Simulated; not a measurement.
Candidates compared on computed values. An acoustic mirror alternates quarter-wave layers of high and low impedance; the larger the ratio, the fewer layers.

bcc W serves as the reference. Each row is paired with the reference. Frequency 6 GHz, 4 pairs, polycrystalline averages.

Where the numbers come from: density: PBEsol, relaxed cell; longitudinal speed: PBEsol, elastic tensor, Hill average.

Runs started from generated or typed cells of the structure named: bcc W; Mg2Sn. Not checked to be the ambient phase: Ba2LuRuO6 (Fm-3m, cF40); TiRu (CsCl type); HfRu (CsCl type). Spin–orbit coupling is left out unless named. Ba2LuRuO6 was run without starting moments and without a Hubbard term, though its Ru⁵⁺ ions (4d³) are magnetic, so its row is less certain than the others.

```
crystal                  density (g/cm³)  v_l (km/s)
-----------------------  ---------------  ----------
Ba2LuRuO6 (Fm-3m, cF40)             7.77        5.89
TiRu (CsCl type)                    8.75        6.66
bcc W, reference                   19.45        5.23
Mg2Sn (Fm-3m)                       3.62        4.71
HfRu (CsCl type)                   14.05        4.99
```

Working rules: Z = ρ v_l; layer = v_l/4f; ratio = larger Z over smaller Z; isolation ≈ 20 × 4 × log₁₀(ratio), up to a constant set by the substrate.

Question: Work out impedance, quarter wave, impedance ratio and isolation for TiRu (CsCl type).

Answer: 
1. Z = 8.75 × 6.66 = 58.28 MRayl
2. quarter wave: 6.66 km/s/(4 × 6 GHz) = 278 nm
3. impedance ratio: larger of 58.28/101.72 and its inverse = 1.745
4. isolation: 20 × 4 × log₁₀(1.745) = 19 dB

Question: Rank all rows by impedance ratio, highest first.

Answer: The same steps for every row:

```csv
crystal,impedance (MRayl),quarter wave (nm),impedance ratio,isolation (dB)
"Ba2LuRuO6 (Fm-3m, cF40)",45.77,245,2.222,28
TiRu (CsCl type),58.28,278,1.745,19
"bcc W, reference",101.72,218,1.000,0
Mg2Sn (Fm-3m),17.05,196,5.966,62
HfRu (CsCl type),70.11,208,1.451,13
```

Ranking by impedance ratio, highest first: Mg2Sn (5.966 ± 0.19), Ba2LuRuO6 (Fm-3m, cF40) (2.222 ± 0.070), TiRu (CsCl type) (1.745 ± 0.055), HfRu (CsCl type) (1.451 ± 0.046). The ± follows from allowances picked for this note (density 1 %, longitudinal speed 3 %), carried to first order and added in quadrature, each row's own inputs moving alone; ≈ joins neighbours closer than their two ± added in quadrature.

Sputtered films are textured or amorphous and softer than these crystals; shear waves need a mirror of their own. Where several phases of a formula are at hand, those over 0.1 eV/atom above the lowest were not drawn (by r²SCAN where it compared them, else by the largest value; a layered or molecular lowest phase counts only with a dispersion term); other phases could lie lower still. Rows are a sample by related chemistry or structure, familiar materials first, kept where one row at least reaches a ratio of 2.5. Limits of the draw: impedance over 8 MRayl; for moduli and speeds, an anisotropy index under 2.5, no layered crystals; no unfamiliar magnets except Ba2LuRuO6, and cubic perovskites only if shown or known to be stable. As a rule kept out of such tables: 4f compounds, open-shell compounds run without a Hubbard term (Ba2LuRuO6 is an exception), cells found unstable in the tests at hand, cells close to a higher symmetry, and runs set to a pressure or over 12 % in volume from the crystal's fullest run.
